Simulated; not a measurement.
## GaAs, first-principles data

GaAs:
```
CELL_PARAMETERS angstrom
      6.91613     0.00000     0.00000
      0.00000     6.91613     0.00000
      0.00000     0.00000     4.00384
ATOMIC_POSITIONS crystal
  Ga 0.32403 0.67597 0.00000
  Ga 0.67597 0.32403 0.00000
  Ga 0.82403 0.82403 0.50000
  Ga 0.17597 0.17597 0.50000
  As 0.31783 0.31783 0.00000
  As 0.68217 0.68217 0.00000
  As 0.18217 0.81783 0.50000
  As 0.81783 0.18217 0.50000
```

Space group P4_2/mnm (No. 136); conventional cell a = b = 6.916 Å, c = 4.004 Å, α = β = γ = 90.00°.

Method: the unnamed program at the PBEsol level (PAW). The cell and atoms are relaxed at this level. Other levels are named where they apply.

### Cell and energy

- Volume per atom: 23.94 Å³
- Density: 5.02 g/cm³
- Formation energy from the elements (no fitted shifts): -0.24 eV/atom

### Electronic structure

- Band gap: 0.48 eV (smallest direct gap 0.49 eV)
- Valence-band maximum: on the M–Γ line, 91 % of the way from M
- Conduction-band minimum: at Γ
- Electron effective mass: 0.032 mₑ (isotropic)
- Electron effective mass with spin–orbit coupling: 0.030 mₑ (isotropic)
- Hole effective mass: 0.13, 0.92, 0.92 mₑ (principal values)
- Hole effective mass with spin–orbit coupling: 0.047, 0.047, 0.93 mₑ (principal values)
- HSE06 gap on the PBEsol cell: 1.35 eV
- Gap with spin–orbit coupling: 0.38 eV

### Mechanics

* **Bulk modulus (Birch–Murnaghan fit)**: 62.4 GPa
* **Pressure derivative B′**: 4.7
* **Elastic constants (relaxed ions, GPa)**: C11 = 82.2, C12 = 57.6, C13 = 37.4, C33 = 134, C44 = 32.4, C66 = 28.1
* **Mechanical stability**: stable (all eigenvalues of C positive)
* **Hill bulk and shear moduli**: 62.1 and 27.2 GPa
* **Young's modulus**: 71.2 GPa
* **Poisson's ratio**: 0.31
* **Debye temperature from the elastic constants**: 269 K

### Phonons

Highest zone-centre frequency (without LO–TO term): 280 cm^-1
Zone-centre stability: no imaginary mode at Γ

The start of the workflow was typed in or built on a structure type; neither database checked (COD, Materials Project) lists it. It is not the phase usual at ambient conditions (space group No. 216). The PBEsol relaxation kept the symmetry of its start. The volume moved by 16 % from the start of the relaxation. The references are the lowest solids computed at this level, not always the standard phases. Spin–orbit coupling is left out wherever it is not named.

Potentials: the earlier of the program's two PAW sets. The files were generated under PBE; for other functionals the program regenerates the frozen cores, and for LDA and PBEsol the local potential too.
